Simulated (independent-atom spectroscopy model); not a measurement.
**Ti₅CoSn₃: ion backscattering**

Material: Ti₅CoSn₃, density 6.851 g/cm³ (from a DFT-relaxed cell). Calculated for a thin film: kinematic factor at the mean atomic weight, Rutherford cross section in the laboratory frame with L'Ecuyer screening, area = atoms × cross section. Energy loss, isotope splitting and nuclear resonances are left out, resolution is ideal, and atoms about as light as the ion give no peak.

Conditions: 2 MeV ⁴He ions, scattering angle 170°.

| energy (keV) | assignment | relative intensity | kinematic factor | cross section (b/sr) |
| --- | --- | --- | --- | --- |
| 1434 | Ti | 32.1 | 0.7170 | 0.626 |
| 1527 | Co | 9.7 | 0.7634 | 0.947 |
| 1749 | Sn | 100.0 | 0.8747 | 3.25 |
